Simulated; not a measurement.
Mg:
```xyz
7
Lattice="5.7513 0.0000 0.0000 -2.8757 4.9808 0.0000 0.0000 0.0000 5.6823" Properties=species:S:1:pos:R:3 pbc="T T T"
Mg     0.0000     0.0000     1.4437
Mg     0.0000     0.0000     4.2385
Mg     0.0000     3.3205     2.8411
Mg     2.8757     1.6603     2.8411
Mg    -1.4378     2.4904     0.0000
Mg     2.8757     0.0000     0.0000
Mg     1.4378     2.4904     0.0000
```

Relaxed with PBEsol. Special points in fractions of this cell's reciprocal vectors: Γ (0.000, 0.000, 0.000); M (0.500, 0.000, 0.000); K (0.333, 0.333, 0.000); A (0.000, 0.000, 0.500); L (0.500, 0.000, 0.500); H (0.333, 0.333, 0.500).

**Question.** List the band energies nearest the Fermi level at these points for PBEsol (plane waves, PAW).

**Answer.** In eV from the Fermi level; about four levels below and three above (degenerate sets whole), none deeper than 8.9 eV; points with the same levels are listed once.

```
k                                below                above
-  -----------------------------------  -------------------
Γ        -1.18 -1.18 -0.89 -0.71 -0.71  2.83 3.02 3.19 3.19
M              -1.07 -1.02 -0.66 -0.61       1.89 1.90 1.96
K              -0.55 -0.55 -0.17 -0.17       0.09 0.64 0.64
A              -0.96 -0.51 -0.51 -0.15  0.34 0.34 0.47 0.47
L              -1.85 -1.52 -1.01 -0.86       3.28 3.60 3.91
H  -4.08 -4.08 -4.08 -3.36 -3.36 -3.36       1.15 1.15 2.20
```

Space group P6/mmm. The start of the workflow was typed in or built on a structure type; the Crystallography Open Database copy checked does not list it. It is not the phase usual at ambient conditions (space group No. 194). The PBEsol relaxation kept the symmetry of its start; of distortions, only those at the zone centre were tested.

Potentials: the earlier of the program's two PAW sets. The files were generated under PBE; for other functionals the program regenerates the frozen cores, and for LDA and PBEsol the local potential too.
